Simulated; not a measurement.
Input file for the program:

Input:
```yaml
crystal:
  lattice:
    - [3.4072808474, 0.0, 0.0]
    - [-1.7036404237, 2.9507917717, 0.0]
    - [0.0, 0.0, 17.1488565374]
  atoms:
    # starting moments were set by site (not shown)
    - { symbol: Er, position: [0.0, 0.0, 0.0] }
    - { symbol: Er, position: [0.0, 0.0, 0.5] }
    - { symbol: Al, position: [0.6666666667, 0.3333333333, 0.8668582667] }
    - { symbol: Al, position: [0.3333333333, 0.6666666667, 0.1331417333] }
    - { symbol: Al, position: [0.3333333333, 0.6666666667, 0.3668582667] }
    - { symbol: Al, position: [0.6666666667, 0.3333333333, 0.6331417333] }
    - { symbol: Al, position: [0.6666666667, 0.3333333333, 0.25] }
    - { symbol: Al, position: [0.3333333333, 0.6666666667, 0.75] }
    - { symbol: C, position: [0.6666666667, 0.3333333333, 0.4079964063] }
    - { symbol: C, position: [0.3333333333, 0.6666666667, 0.5920035937] }
    - { symbol: C, position: [0.3333333333, 0.6666666667, 0.9079964063] }
    - { symbol: C, position: [0.6666666667, 0.3333333333, 0.0920035937] }
    - { symbol: C, position: [0.6666666667, 0.3333333333, 0.75] }
    - { symbol: C, position: [0.3333333333, 0.6666666667, 0.25] }
kpoints:
  mp_grid: { grid: [9, 9, 2] }
hamiltonian:
  xc: r2scan
  pseudopotentials: { kind: paw }
magnetization: { spin_polarized: true }
scf:
  occupations: { method: gaussian, width: 0.02 }
relax:
  f_tol: 0.01
  max_steps: 60
  cell: { stress_tol: 0.015 }
output: { eigenvalues: true, populations: true }
```

Output (shortened):

```
Er: projections on atomic orbitals take those of the free atom [Kr 4d10] 4f12 5s2 5p6 5d0 6s2, of charge +0.00 (hamiltonian.pseudopotentials.projection_atoms) …
Pseudopotential: Er, paw, valence charge 22
Pseudopotential: Al, paw, valence charge 3
Pseudopotential: C, paw, valence charge 4
Functional definition: r2SCAN
Crystal: 14 atoms, lattice volume = 172.418 Å³
Basis set: ecut = 500 eV, 4407 PW (Γ), exchange–correlation on 100×100×512 points (64 copies of the dense FFT grid, shifted against one another)
Bands: 60, of which v1, the nominal top of the filled ones, is band 43 counted from 1 (42 counted from 0)
Symmetry: 24 space group operations
Space group: P63/mmc (ITA 194), of the structure as read, at distance tolerance 5.6e-5 Å
k-points: 24 of 162
Mixer restart at iter 1: flushing history
spin=Collinear: Kerker preconditioning applied to the charge; magnetization (m = ρ↑ − ρ↓) channel mixes plain (no charge-response kernel on spin).
Mixer restart at iter 16: flushing history
Mixer restart at iter 23: flushing history
Mixer restart at iter 26: flushing history
Mixer restart at iter 28: flushing history
SCF 1 converged in 36 iterations: F = -28957.951034 eV  dr2 = 1.16e-9
relax step   1: F+E_penalty+E_count = -28957.95103387 eV  Δ(F+E_penalty+E_count) = +0.000e0 eV  max|allowed force component| = 3.255e-3 eV/Å  Δτ_max = 0.0000 Å  P = -0.028 GPa  Ω = 172.418 Å³  (36 SCF iters, dr2 threshold 1.00e-7 eV, accepted)
Crystal: 14 atoms, lattice volume = 172.391 Å³
Starting moments: ...; this step starts from the density that it was given
spin=Collinear: Resta preconditioning applied to the charge; magnetization (m = ρ↑ − ρ↓) channel mixes plain (no charge-response kernel on spin).
SCF 2 converged in 6 iterations: F = -28957.951044 eV  dr2 = 1.61e-9
relax step   2: F+E_penalty+E_count = -28957.95104417 eV  Δ(F+E_penalty+E_count) = -1.031e-5 eV  max|allowed force component| = 3.311e-3 eV/Å  Δτ_max = 0.0002 Å  P =  0.000 GPa  Ω = 172.391 Å³  energy of the carried Pulay correction = +3.991e-6 eV  (6 SCF …
Crystal: 14 atoms, lattice volume = 172.390 Å³
spin=Collinear: Resta preconditioning applied to the charge; magnetization (m = ρ↑ − ρ↓) channel mixes plain (no charge-response kernel on spin).
SCF 3 converged in 6 iterations: F = -28957.951046 eV  dr2 = 2.34e-10
relax step   3: F+E_penalty+E_count = -28957.95104585 eV  Δ(F+E_penalty+E_count) = -1.677e-6 eV  max|allowed force component| = 1.164e-3 eV/Å  Δτ_max = 0.0001 Å  P = +0.002 GPa  Ω = 172.390 Å³  energy of the carried Pulay correction = +4.175e-6 eV  (6 SCF …
Crystal: 14 atoms, lattice volume = 172.390 Å³
spin=Collinear: Resta preconditioning applied to the charge; magnetization (m = ρ↑ − ρ↓) channel mixes plain (no charge-response kernel on spin).
SCF 4 converged in 9 iterations: F = -28957.951039 eV  dr2 = 1.65e-12
relax step   4: F+E_penalty+E_count = -28957.95103918 eV  Δ(F+E_penalty+E_count) = +6.674e-6 eV  max|allowed force component| = 1.163e-3 eV/Å  Δτ_max = 0.0000 Å  P = +0.002 GPa  Ω = 172.390 Å³  stress off target by 3.94e-3 GPa  SCF on the basis re-selected at …
the relaxation's final electronic state is not compared with the one that a single-point calculation of its input finds at the relaxed geometry …
SCF converged after 9 iterations
Stability not checked (another_mixer)
Magnetization: 6.0000 μB (46.0000 up, 40.0000 down)
Absolute magnetization: 6.0784 μB (∫|ρ↑−ρ↓|, with the PAW one-centre terms)
Spin contamination: 0.0092 ħ² per cell (⟨S²⟩ above its minimum at these occupations)
Per-site moments (μB) at R_I (Å): [(2.9604461141842013, 1.0401412854603689), (2.9604461141841996, 1.0401412854603695), (-0.0016343642325653428, 0.8267546054658528), (-0.001634364232565373, 0.8267546054658531), (-0.0016343642325655167, 0.8267546054658531), …
Free energy (F): -28957.951039 eV
Harris-Foulkes:  -28957.951039 eV  (|F-HF|=2.18e-11)
Internal energy: -28957.951039 eV  (E = F + TS)
E sigma→0 (E₀):  -28957.951039 eV
Fermi energy:    11.225582 eV
--- Per-component energies (eV) ---
  E_band       = 112.059546
  E_kinetic    = 1471.672571
  E_local      = -13638.979250  (includes V_loc(G=0)·N_el)
  E_nonlocal   = 1485.680979
  E_hartree    = 6060.843007
  E_xc         = -907.455668
  E_vxc        = -1123.077811  (∫ρ·V_xc dr)
  E_paw        = -17696.016500  (= ΣΔE_a)
  E_vpaw       = -262.810903  (= ΣTr[D̂ρ^β])
  E_aug_tail   = 0.000020  (compensation charges beyond the density's cutoff)
  E_vtau       = 57.887763  (kinetic-family band-sum trace: ∫τ·v_τ [+ j·A + Jᵃ·Aᵃ] dr)
  E_ewald      = -5734.469468
  E_core_change = 0.773269  (= ΣΔE_core)
  E_smearing   =  0.000000  (= −TS)
  E_closure    =  0.000000  (closes the sum)
  Σ components = -28957.951039   (vs F -28957.951039, Δ=0.00e0)
--- Forces (eV/Å), atoms counted from 1 ---
  atom   1  Er     0.00000000     0.00000000     0.00000000
  atom   2  Er     0.00000000     0.00000000     0.00000000
  atom   3  Al     0.00000000     0.00000000     0.00116297
  atom   4  Al     0.00000000     0.00000000    -0.00116297
  atom   5  Al     0.00000000     0.00000000     0.00116297
  atom   6  Al     0.00000000     0.00000000    -0.00116297
  atom   7  Al     0.00000000     0.00000000     0.00000000
  atom   8  Al     0.00000000     0.00000000     0.00000000
  atom   9  C      0.00000000     0.00000000    -0.00012476
  atom  10  C      0.00000000     0.00000000     0.00012476
  atom  11  C      0.00000000     0.00000000    -0.00012476
  atom  12  C      0.00000000     0.00000000     0.00012476
  atom  13  C      0.00000000     0.00000000     0.00000000
  atom  14  C      0.00000000     0.00000000     0.00000000
  max |Σ_I F_I| component: 1.53e-16 eV/Å
--- Stress (GPa, compression-positive) ---
        0.001509       0.000000       0.000000
        0.000000       0.001509       0.000000
        0.000000       0.000000       0.003941
  P = ⅓ Tr σ = 0.0023 GPa (0.023 kbar)
--- Band table (eV; the first three rows and the last of 48) ---
  k-point 0 ↑: bands = ["-40.7952", "-40.7952", "-14.1145", "-14.1144", "-13.6408", "-13.6408", "-13.6408", "-13.6408", "-3.1021", "-2.9544", "-1.7961", "-0.9341", "-0.8633", "0.0572", "4.2768", "5.1144", "5.8463", "5.9410", "5.9410", "5.9410", "5.9410", …
  k-point 1 ↑: bands = ["-40.7952", "-40.7952", "-14.1144", "-14.1144", "-13.6408", "-13.6408", "-13.6408", "-13.6408", "-3.0361", "-3.0361", "-1.5160", "-1.5160", "-0.2498", "-0.2498", "4.6422", "4.6422", "5.8703", "5.8703", "5.9410", "5.9410", "5.9410", …
  k-point 2 ↑: bands = ["-40.7899", "-40.7899", "-14.0944", "-14.0943", "-13.7262", "-13.7262", "-13.6588", "-13.6588", "-2.9320", "-2.8015", "-1.5991", "-0.8292", "-0.6950", "0.1156", "4.4815", "5.1524", "5.8562", "5.9248", "5.9330", "5.9413", "5.9414", …
  k-point 23 ↓: bands = ["-39.1243", "-39.1243", "-13.0306", "-13.0306", "-13.0306", "-13.0306", "-12.8026", "-12.8026", "-0.5726", "-0.5726", "0.5951", "0.5951", "0.6992", "0.6992", "5.0321", "5.0321", "5.3397", "5.3397", "5.4450", "5.4450", "6.0154", …
--- Relaxed structure (3 steps of the walk, 3 accepted, 1 SCFs on fresh bases) ---
  F+E_penalty+E_count = -28957.95103918 eV   max|allowed force component| = 1.163e-3 eV/Å   (the final SCF, on the basis selected at the relaxed cell)
  cell:  # Å, volume = 172.3899 Å³
    - [3.406875584794423, 0.0, 0.0]
    - [-1.7034377923972115, 2.9504408039649355, 0.0]
    - [0.0, 0.0, 17.150174928587784]
  atoms:
    - { symbol: Er, position: [0.0, 0.0, 0.0] }
    - { symbol: Er, position: [0.0, 0.0, 0.5000000000000001] }
    - { symbol: Al, position: [0.6666666666666667, 0.33333333333333337, 0.8668649064720163] }
    - { symbol: Al, position: [0.33333333333333337, 0.6666666666666667, 0.13313509352798383] }
    - { symbol: Al, position: [0.33333333333333337, 0.6666666666666667, 0.36686490647201625] }
    - { symbol: Al, position: [0.6666666666666667, 0.33333333333333337, 0.633135093527984] }
    - { symbol: Al, position: [0.6666666666666667, 0.33333333333333337, 0.25000000000000006] }
    - { symbol: Al, position: [0.33333333333333337, 0.6666666666666667, 0.7500000000000001] }
    - { symbol: C, position: [0.6666666666666667, 0.33333333333333337, 0.4080036884859578] }
    - { symbol: C, position: [0.33333333333333337, 0.6666666666666667, 0.5919963115140423] }
    - { symbol: C, position: [0.33333333333333337, 0.6666666666666667, 0.9080036884859579] }
    - { symbol: C, position: [0.6666666666666667, 0.33333333333333337, 0.09199631151404228] }
    - { symbol: C, position: [0.6666666666666667, 0.33333333333333337, 0.7500000000000001] }
    - { symbol: C, position: [0.33333333333333337, 0.6666666666666667, 0.25000000000000006] }
--- Löwdin populations: 14 sites ---
  site symbol       q [e]    m [muB]
     0     Er     21.6176     2.9458
     1     Er     21.6176     2.9458
     2     Al      2.0846    -0.0019
     3     Al      2.0846    -0.0019
     4     Al      2.0846    -0.0019
     5     Al      2.0846    -0.0019
     6     Al      1.9906     0.0019
     7     Al      1.9906     0.0019
     8      C      4.8690     0.0134
     9      C      4.8690     0.0134
    10      C      4.8690     0.0134
    11      C      4.8690     0.0134
    12      C      5.2498     0.0083
    13      C      5.2498     0.0083
  spilling = 0.005461 (of n_electrons = 86.000000)
```

Cost: very roughly 7 core-minutes on shared cores.

Space group P6_3/mmc. The workflow started from a Materials Project entry (that database holds measured and hypothetical structures alike); the Crystallography Open Database copy checked does not list it. Whether it is the stable phase at ambient conditions was not checked. Symmetry was held in the r²SCAN relaxation; its stability against distortions is not shown here. The run shown started spin-polarised and ended ferromagnetic; the last run of the workflow is ferromagnetic, the only order run, not a proven ground state. The 4f shell is in the valence, and the state reached may lie above the lowest one. No Hubbard U is applied. Spin–orbit coupling is left out wherever it is not named.

Potentials: the later of the program's two PAW sets.

The program is a plane-wave DFT code.
